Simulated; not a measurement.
A starting guess for CdSnN$_{2}$:

```
CELL_PARAMETERS angstrom
      1.65213     0.95386     5.47053
     -1.65213     0.95386     5.47053
      0.00000    -1.90772     5.47053
ATOMIC_POSITIONS crystal
  Cd 0.00000 0.00000 0.00000
  Sn 0.50000 0.50000 0.50000
  N  0.75853 0.75853 0.75853
  N  0.24147 0.24147 0.24147
```

What pressure and largest force component does plane-wave PAW r²SCAN find here?

-3.7 GPa and 0.77 eV/Å.

Cell and atoms are relaxed under the start's symmetry. What changes?

The volume shrinks by 1.5 % and the energy changes by -17 meV/atom; space group R-3m. Structure at the end of this first relaxation, on a coarse k-mesh:
```
CELL_PARAMETERS angstrom
      1.62786     0.93985     5.54811
     -1.62786     0.93985     5.54811
      0.00000    -1.87969     5.54811
ATOMIC_POSITIONS crystal
  Cd 0.00000 0.00000 0.00000
  Sn 0.50000 0.50000 0.50000
  N  0.76184 0.76184 0.76184
  N  0.23816 0.23816 0.23816
```

The start of the workflow was typed in or built on a structure type; neither database checked (COD, Materials Project) lists it. Whether it is the stable phase at ambient conditions was not checked. The r²SCAN relaxation kept the symmetry of its start; its stability against distortions is not shown here. Its formation energy is positive at this level, so this hypothetical layered cell is at best metastable against the elements. Scalar-relativistic: spin–orbit coupling is off unless named, which matters more the heavier the elements.

Potentials: the earlier of the program's two PAW sets. The files were generated under PBE; for other functionals the program regenerates the frozen cores, and for LDA and PBEsol the local potential too.
